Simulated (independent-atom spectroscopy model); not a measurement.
## La₂S₃: ion backscattering

Material: La₂S₃, density 4.928 g/cm³ (from a DFT-relaxed cell). Calculated for a thin film: kinematic factor at the mean atomic weight, Rutherford cross section in the laboratory frame with L'Ecuyer screening, area = atoms × cross section. Energy loss, isotope splitting and nuclear resonances are left out, resolution is ideal, and atoms about as light as the ion give no peak.

Conditions: 2.3 MeV ⁴He ions, scattering angle 150°.

```
energy (keV)  assignment  relative intensity  kinematic factor  cross section (b/sr)
        1440           S                11.6            0.6259                 0.280
        2065          La               100.0            0.8980                  3.62
```

Problem. How do the shares of the listed intensity compare with the atomic fractions?

Solution. La: 89.6 % of the intensity, 40.0 % of the atoms; S: 10.4 % of the intensity, 60.0 % of the atoms. The Rutherford cross section grows roughly as Z².
